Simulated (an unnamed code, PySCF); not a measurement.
## HCl2Ge (SMILES [Cl][GeH][Cl], multiplicity 2): values from several kinds of calculation

**Molecular properties.** Dipole moment: 1.71 D (PBE/def2-TZVPD, PySCF) [1]. Dipole moment: 1.58 D (PBE/def2-TZVPD, PySCF) [2]. Dipole moment: 1.73 D (PBE0/def2-TZVPD, PySCF) [2]. Mean static polarisability: 65.5 bohr³ (PBE/def2-TZVPD, PySCF) [1]. Mean static polarisability: 64.3 bohr³ (PBE/def2-TZVPD, PySCF) [2]. Mean static polarisability: 61.5 bohr³ (PBE0/def2-TZVPD, PySCF) [2]. Atomisation energy: 231.7 kcal/mol (CCSD(T)/CBS(def2-TZVPP,def2-QZVPP) + [CCSDT(Q) - CCSD(T)]/def2-SVP, the unnamed code) [3].

[1] gas phase, geometry B3LYP-D3(BJ)/def2-TZVP. [2] gas phase, geometry ωB97X-D3(BJ)/def2-TZVP. [3] electronic, to ground-state atoms. No spin-orbit coupling.

Read each number with its level of theory.
